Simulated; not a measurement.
InCo₃SnS₂:
```xyz
7
Lattice="2.6086 1.5061 4.4633 -2.6086 1.5061 4.4633 0.0000 -3.0122 4.4633" Properties=species:S:1:pos:R:3 pbc="T T T"
In     0.0000     0.0000     6.6950
Co    -1.3043    -0.7530     4.4633
Co     1.3043    -0.7530     4.4633
Co     0.0000     1.5061     4.4633
Sn     0.0000     0.0000     0.0000
S      0.0000     0.0000     2.9483
S      0.0000     0.0000    10.4417
```

Relaxed with PBEsol. Special points in fractions of this cell's reciprocal vectors: Γ (0.000, 0.000, 0.000); T (0.500, 0.500, 0.500); H2 (0.757, 0.243, 0.500); H0 (0.500, -0.243, 0.243); L (0.500, 0.000, 0.000); S0 (0.371, -0.371, 0.000); S2 (0.629, 0.000, 0.371); F (0.500, 0.000, 0.500).

**Question.** List the band energies nearest the valence-band maximum at these points for DFT-PBEsol with spin–orbit coupling with PAW potentials.

**Answer.** In eV from the valence-band maximum; about four levels below and three above (degenerate sets whole), none deeper than 8.9 eV; points with the same levels are listed once.

```json
[
 {"k": "Γ", "below": "-0.58 -0.58 -0.55 -0.55", "above": "0.19 0.19 0.42 0.42"},
 {"k": "T", "below": "-0.33 -0.33 -0.06 -0.06", "above": "0.20 0.20 0.76 0.76"},
 {"k": "H2", "below": "-0.55 -0.55 -0.39 -0.39", "above": "0.52 0.52 0.72 0.72"},
 {"k": "L", "below": "-0.55 -0.55 0.00 0.00", "above": "0.68 0.68 1.11 1.11"},
 {"k": "S0", "below": "-0.42 -0.42 -0.38 -0.38", "above": "0.20 0.20 1.05 1.05"},
 {"k": "F", "below": "-0.58 -0.58 -0.46 -0.46", "above": "0.15 0.15 1.39 1.39"}
]
```

Space group R-3m. The workflow started from a Materials Project entry (that database holds measured and hypothetical structures alike); the Crystallography Open Database copy checked does not list it. Its standing as an ambient phase is unchecked. Symmetry was held in the PBEsol relaxation; whether a distortion lowers the energy is not shown. The run is not spin-polarised.

Potentials: the later of the program's two PAW sets.
